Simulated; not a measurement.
input.yaml

```yaml
crystal:
  lattice:
    - [3.934, 0.0, 0.0]
    - [0.0, 3.934, 0.0]
    - [0.0, 0.0, 3.934]
  atoms:
    - { symbol: Nb, position: [0.0, 0.0, 0.0] }
    - { symbol: Zn, position: [0.0, 0.5, 0.5] }
    - { symbol: Zn, position: [0.5, 0.0, 0.5] }
    - { symbol: Zn, position: [0.5, 0.5, 0.0] }
basis:
  ecutwfc: 420
kpoints:
  mp_grid: { grid: [4, 4, 4] }
hamiltonian:
  xc: pbesol
scf:
  occupations: { method: gaussian, width: 0.1 }
output:
  forces: true
  stress: true
  eigenvalues: true
```

Run as
```bash
dft run input.yaml --threads 1 --pin off --max-ram 2560MiB --backend cpu --events-out ev --progress --plain --runs-dir out
```

The calculation used DFT PBEsol, scalar-relativistic, plane waves, PAW.

From the run's log, abridged:

```
Pseudopotentials: kind: paw
Pseudopotential: Nb, paw, valence charge 13, recommended cutoff 420 eV (normal)
Pseudopotential: Zn, paw, valence charge 12, recommended cutoff 420 eV (normal)
Functional definition: PBEsol
Crystal: 4 atoms, lattice volume = 60.884 Å³
Basis set: ecut = 420 eV, 1213 PW (Γ), exchange–correlation on 54×54×54 points (8 copies of the dense FFT grid, shifted against one another)
Bands: 30, of which v1, the nominal top of the filled ones, is band 25 counted from 1 (24 counted from 0)
Symmetry: 48 space group operations
Space group: Pm-3m (ITA 221), of the structure as read, at distance tolerance 3.9e-5 Å
k-points: 10 of 64
Initial density: superposition of atomic densities (neutral atoms: chi_scale 0, normalization atom), corrected by the library's trained network
Initial wavefunctions: pseudopotential atomic-orbital guess
Functional: x = pbesol(κ = 0.804, μ = 0.12345679), c = pbesol(β = 0.046)
SCF iter   1: F=—  HF=-14338.846048 eV  |F-HF|=—  |Δ(HF+E_count)|=         —  Δρ=8.92e-3  dr2=7.27e-2  ethr=1.77e-3  ⟨swp⟩=6.0  Hψ=1358  notcnv=0
SCF iter   2: F=—  HF=-14338.830032 eV  |F-HF|=—  |Δ(HF+E_count)|=   1.60e-2  Δρ=1.48e-3  dr2=1.29e-3  ethr=1.48e-4  ⟨swp⟩=2.9  Hψ=634  notcnv=0  defer=5
SCF iter   3: F=—  HF=-14338.829680 eV  |F-HF|=—  |Δ(HF+E_count)|=   3.52e-4  Δρ=1.30e-3  dr2=6.72e-4  ethr=2.64e-6  ⟨swp⟩=2.0  Hψ=488  notcnv=0  defer=5
SCF iter   4: F=—  HF=-14338.829547 eV  |F-HF|=—  |Δ(HF+E_count)|=   1.33e-4  Δρ=3.93e-4  dr2=8.15e-5  ethr=1.37e-6  ⟨swp⟩=2.0  Hψ=483  notcnv=0  defer=5
SCF iter   5: F=—  HF=-14338.829504 eV  |F-HF|=—  |Δ(HF+E_count)|=   4.31e-5  Δρ=1.38e-4  dr2=8.37e-6  ethr=1.66e-7  ⟨swp⟩=2.1  Hψ=489  notcnv=0  defer=5
SCF iter   6: F=—  HF=-14338.829508 eV  |F-HF|=—  |Δ(HF+E_count)|=   3.76e-6  Δρ=2.87e-5  dr2=5.44e-7  ethr=1.71e-8  ⟨swp⟩=2.0  Hψ=485  notcnv=0  defer=5
SCF iter   7: F=-14338.829508 eV  HF=-14338.829508 eV  |F-HF|=6.42e-9  |Δ(HF+E_count)|=   2.18e-8  Δρ=7.35e-6  dr2=3.72e-8  ethr=2.04e-10  ⟨swp⟩=7.6  Hψ=1268  notcnv=0
SCF 1 converged in 7 iterations: F = -14338.829508 eV  dr2 = 3.72e-8
SCF converged after 7 iterations
Free energy (F): -14338.829508 eV
Harris-Foulkes:  -14338.829508 eV  (|F-HF|=6.42e-9)
Internal energy: -14338.819578 eV  (E = F + TS)
E sigma→0 (E₀):  -14338.824543 eV
Entropy (-TS):   -0.009929 eV (-2.482 meV/atom)
Fermi energy:    13.301364 eV
--- Per-component energies (eV) ---
  E_band       = 110.505934
  E_kinetic    = 787.532399
  E_local      = -5178.990405  (includes V_loc(G=0)·N_el)
  E_nonlocal   = 1952.655230
  E_hartree    = 2098.130996
  E_xc         = -584.569938
  E_vxc        = -373.835489  (∫ρ·V_xc dr)
  E_paw        = -8376.364850  (= ΣΔE_a)
  E_vpaw       = -1273.124461  (= ΣTr[D̂ρ^β])
  E_aug_tail   = -0.001063  (compensation charges beyond the density's cutoff)
  E_ewald      = -5039.792722
  E_core_change = 2.580774  (= ΣΔE_core)
  E_smearing   = -0.009929  (= −TS)
--- Forces (eV/Å), atoms counted from 1 ---
  atom   1  Nb     0.00000000     0.00000000     0.00000000
  atom   2  Zn     0.00000000     0.00000000     0.00000000
  atom   3  Zn     0.00000000     0.00000000     0.00000000
  atom   4  Zn     0.00000000     0.00000000     0.00000000
--- Stress (GPa, compression-positive) ---
       -5.476644       0.000000       0.000000
        0.000000      -5.476644       0.000000
        0.000000       0.000000      -5.476644
  P = ⅓ Tr σ = -5.4766 GPa (-54.766 kbar)
--- Band table (eV; the first three rows and the last of 10) ---
  k-point 0: bands = ["-41.5018", "-17.5986", "-17.5986", "-17.5986", "3.8118", "5.5062", "5.6064", "5.6064", "5.6200", "5.6200", "5.6200", "6.3063", "6.3063", "6.3063", "6.5946", "6.5946", "6.8241", "6.8793", "6.8793", "6.8793", "11.6656", "11.6656", "13.4543", "13.4543", "13.4543", "14.5298", "14.5298", "14.5298", "18.8157", "19.6504"]
  k-point 1: bands = ["-41.5008", "-17.6238", "-17.5977", "-17.5977", "4.4679", "5.6460", "5.6981", "5.7320", "5.7608", "5.7608", "5.7989", "6.2358", "6.3463", "6.3463", "6.5123", "6.5967", "6.6627", "6.6627", "6.7368", "6.8795", "9.6321", "11.7848", "12.5369", "12.5369", "13.9155", "14.5196", "15.8294", "15.8294", "17.4611", "19.1231"]
  k-point 2: bands = ["-41.4998", "-17.6488", "-17.5967", "-17.5967", "5.5091", "5.8077", "5.8410", "6.0042", "6.0676", "6.0768", "6.0768", "6.1340", "6.2033", "6.2033", "6.4622", "6.4622", "6.5286", "6.6479", "6.8796", "6.9076", "6.9774", "11.9455", "11.9944", "11.9944", "14.5094", "14.6739", "16.2246", "17.4635", "17.4635", "18.6034"]
  k-point 9: bands = ["-41.4964", "-17.6345", "-17.6345", "-17.6345", "5.4924", "5.4924", "5.4924", "5.6485", "6.1352", "6.1352", "6.1352", "6.3112", "6.3112", "6.3112", "6.4256", "6.4256", "6.8196", "6.8196", "6.8196", "10.1480", "10.1480", "10.1480", "10.5571", "12.0186", "12.0186", "12.0186", "15.1026", "15.1026", "17.5092", "18.2246"]
```

Self-consistency was reached.

It took 2.4 s on 1 thread of Arm Neoverse V1, with other jobs on the host, peak memory 0.3 GiB.

The k mesh is coarse.